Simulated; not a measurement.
**Energy ranking of LiNiF4 structures**

Computed with an electronic-structure code, DFT PBE, scalar-relativistic, plane waves, PAW. All cells share a 420 eV cutoff and Γ-centred k meshes spaced at most about 0.3 Å⁻¹ (about 0.25 or finer for metals, 2π included). Spin is collinear.

The zero of energy is the elements' standard structures at the same level (F₂ as a molecule); no fitted shifts are applied.

Temperature and zero-point effects are left out. Only the structures computed here compete, so a lower one can exist. No dispersion correction is applied, so the spacing and binding between layers, chains or molecules are poorly described (F-43m at 15.4 Å³/atom), and this can change margins and order among such cells. In such compounds of Ni a zero gap at this level may well be an artefact, since no Hubbard U is applied. The magnetic state reached may not be the lowest.

Invented guesses were relaxed alike, and ends that match in structure, energy and magnetic state were merged. ΔE counts from the first row. Coordination counts F atoms around Li and Ni (those within 1.25 times the shortest such distance or 1.15 times the sum of covalent radii, 1.27 where that leaves under three; the shortest distance is added where it exceeds 1.18 times the sum of covalent radii). The ends were matched against large subsets of the Crystallography Open Database and the Materials Project, so a missing match doesn't prove that a structure is unreported.

```tsv
#	reached from	type and space group	atoms	Å³/atom	coordination	ΔE (meV/atom)	gap on mesh (eV)	moments	in databases
1	HfNbB4 type (P6/mmm)	P6/mmm (No. 191)	6	10.8	Li 12 from 2.6 Å, Ni 12 from 2.5 Å	0	0.00	parallel, 1.6 μB	no match
2	random cell	F-43m (No. 216)	6	15.4	Li 4, Ni 12 from 3.0 Å	309	0.00	parallel, 1.5 μB	no match
3	PrMgNi4 type (F-43m)	F-43m (No. 216)	6	11.3	Li 12 from 2.7 Å, Ni 12 from 2.7 Å	449	0.00	opposed, unequal moments (Ni +1.4, F -0.4 μB)	no match
```

The lowest: Space group P6/mmm (No. 191), hexagonal, a = 3.691 Å, c = 5.482 Å. Around Li lie 12 F at 2.60 Å and 2 Ni at 2.74 Å; around Ni lie 12 F at 2.47 Å and 2 Li at 2.74 Å; F has 3 F at 2.13 Å, 3 Ni at 2.47 Å, 1 F at 2.49 Å and 3 Li at 2.60 Å. Its energy over the elements is −0.93 eV/atom. A negative formation energy is needed for stability but isn't enough: competing phases decide. An observed structure of this formula, if there is one, may be missing.

```xyz
6
Lattice="3.6909 0.0000 0.0000 -1.8454 3.1964 0.0000 0.0000 0.0000 5.4819" Properties=species:S:1:pos:R:3 pbc="T T T"
Li    0.0000    0.0000    0.0000
Ni    0.0000    0.0000    2.7409
F     0.0000    2.1309    3.9850
F     0.0000    2.1309    1.4969
F     1.8454    1.0655    3.9850
F     1.8454    1.0655    1.4969
```

The second: Space group F-43m (No. 216), cubic, a = 7.175 Å. Li is surrounded by 4 F at 1.68 Å; Ni is surrounded by 12 F at 2.95 Å (long against the sum of covalent radii); around F lie 1 Li at 1.68 Å, 3 F at 2.33 Å, 3 F at 2.75 Å and 3 Ni at 2.95 Å. Counting F atoms around Li and Ni, the first has Li 12 from 2.6 Å, Ni 12 from 2.5 Å and the second has Li 4, Ni 12 from 3.0 Å. Cells relaxed within their symmetry can be saddle points.

```cif
data_structure
_symmetry_space_group_name_H-M 'F-43m'
_symmetry_Int_Tables_number 216
_cell_length_a 7.1752
_cell_length_b 7.1752
_cell_length_c 7.1752
_cell_angle_alpha 90.000
_cell_angle_beta 90.000
_cell_angle_gamma 90.000
_cell_volume 369.40
loop_
_atom_site_label
_atom_site_type_symbol
_atom_site_symmetry_multiplicity
_atom_site_Wyckoff_symbol
_atom_site_fract_x
_atom_site_fract_y
_atom_site_fract_z
_atom_site_occupancy
Li1 Li 4 c 0.25000 0.25000 0.25000 1
Ni1 Ni 4 d 0.25000 0.25000 0.75000 1
F1 F 16 e 0.38542 0.38542 0.11458 1
```

Some structure types and database cells were kept out of the candidates from the start, so a known form may be missing.
